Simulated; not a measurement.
# Point defect: Mn on a Bi site in Bi2Te3

All numbers below come from an electronic-structure code, DFT PBE, scalar-relativistic, plane waves, PAW. (420 eV cutoff, 2×2×2 k-mesh, Gaussian smearing of 0.01 eV, collinear spin)

Host crystal, relaxed:

```
Bi Te
1.0
     2.22331    1.28363   10.71866
    -2.22331    1.28363   10.71866
     0.00000   -2.56725   10.71866
Bi Te
2 3
Cartesian
  0.0000 0.0000 19.3827
  0.0000 0.0000 12.7733
  0.0000 0.0000 25.2108
  0.0000 0.0000 0.0000
  0.0000 0.0000 6.9452
```

Supercell of 35 atoms, rows in host cell vectors: -1 3 -2; 2 1 -3; 0 1 -2. Atoms relax at the host's cell, keeping the symmetry that the supercell leaves at the site. The cell is small, so energies carry finite-size errors of tenths of an eV. The host's Kohn–Sham gap is 0.54 eV.

Spin-orbit coupling is left out, which matters for the bands and energies of heavy elements.

Defect: Mn on a Bi site at (0.603, 0.603, 0.603) of the host cell, charge 0.

(1) Give the relaxed supercell.

Results:

(1)
```
CELL_PARAMETERS angstrom
-8.89323 7.70176 0.00000
2.22331 11.55264 0.00000
-2.22331 6.41814 -10.71866
ATOMIC_POSITIONS crystal
Mn 0.61137 0.61137 0.16589
Bi 0.88449 0.74523 0.19346
Bi 0.17682 0.88449 0.19346
Bi 0.45987 0.02818 0.19372
Bi 0.74523 0.17682 0.19346
Bi 0.02818 0.31824 0.19372
Bi 0.31824 0.45987 0.19372
Bi 0.39636 0.39636 0.81092
Bi 0.68127 0.53945 0.81042
Bi 0.96886 0.68127 0.81042
Bi 0.25485 0.82399 0.81282
Bi 0.53945 0.96886 0.81042
Bi 0.82399 0.10834 0.81282
Bi 0.10834 0.25485 0.81282
Te 0.78353 0.78353 0.64940
Te 0.07223 0.92368 0.65285
Te 0.35124 0.07223 0.65285
Te 0.64113 0.21124 0.65050
Te 0.92368 0.35124 0.65285
Te 0.21124 0.49713 0.65050
Te 0.49713 0.64113 0.65050
Te 0.99952 0.99952 0.00143
Te 0.28387 0.14305 0.00143
Te 0.57166 0.28387 0.00143
Te 0.83992 0.44232 0.01099
Te 0.14305 0.57166 0.00143
Te 0.44232 0.70677 0.01099
Te 0.70677 0.83992 0.01099
Te 0.21536 0.21536 0.35391
Te 0.51645 0.39204 0.32678
Te 0.76473 0.51645 0.32678
Te 0.07190 0.64283 0.35318
Te 0.39204 0.76473 0.32678
Te 0.64283 0.93209 0.35318
Te 0.93209 0.07190 0.35318
```
Around the defect: 3 Te at 2.82 Å, 3 Te at 2.90 Å. The run ended with a moment of 4.00 μB, which may not be the ground spin state.

Cost: 2 runs of about 20 core-minutes in all, on Intel Xeon 6975P-C (Granite Rapids) (shared hosts).